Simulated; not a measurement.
The relaxed structure here is a generated cell of TiTe2: the first start was made by a random draw of sites in a space group, and the end was not matched to a known phase here, so it may be hypothetical. Known forms of TiTe2 include space group No. 164.

The end point of a relaxation of TiTe₂. Space group P4/mmm (No. 123). Level of theory: PBEsol (plane waves to 420 eV, PAW, scalar-relativistic).

```cif
data_Te2Ti
_chemical_formula_sum 'Te2 Ti1'
_space_group_name_H-M_alt 'P4/mmm'
_space_group_IT_number 123
_space_group_name_Hall '-P 4 2'
_cell_length_a 3.87662
_cell_length_b 3.87662
_cell_length_c 5.28898
_cell_angle_alpha 90.000
_cell_angle_beta 90.000
_cell_angle_gamma 90.000
loop_
_atom_site_label
_atom_site_type_symbol
_atom_site_symmetry_multiplicity
_atom_site_Wyckoff_symbol
_atom_site_fract_x
_atom_site_fract_y
_atom_site_fract_z
_atom_site_occupancy
Te1 Te 1 c 0.50000 0.50000 0.00000 1
Te2 Te 1 b 0.00000 0.00000 0.50000 1
Ti1 Ti 1 a 0.00000 0.00000 0.00000 1
```

| Property | Value |
|---|---|
| Volume per atom | 26.49 Å³ |
| Band gap | no gap (metallic) |
| Density of states at the Fermi level | about 0.95 states/eV/atom (0.05 eV Fermi–Dirac broadening, 12×12×9 k-mesh) |
| Shortest distances | Te–Ti 2.64 Å |
| k-mesh | 12×12×9 |

Band energies at high-symmetry points (eV from the Fermi level; labels of this space group; no spin-orbit coupling), from −5 eV up to 0.8 eV:

| point | energies |
|---|---|
| Γ | -4.46 -1.95 -1.95 -1.27 0.03 0.28 0.28 0.74 |
| X | -3.16 -2.99 -2.78 -2.51 0.31 0.39 0.73 |
| M | -4.85 -4.85 -1.77 -1.32 -1.21 -1.21 -0.58 -0.58 0.78 |
| Z | -3.84 -2.00 -1.46 -1.46 -1.23 -1.18 -1.18 0.03 |
| R | -4.89 -3.14 -3.08 -0.84 0.38 0.76 |
| A | -4.23 -4.23 -3.69 -3.28 -3.28 -1.95 |

No spin polarisation in the result. A magnetic state may lie lower.

The run could not lose the symmetry of its start: the end is stationary, and may be a saddle point rather than a minimum.

All atoms sit on sites fixed by symmetry, so only the cell could relax.
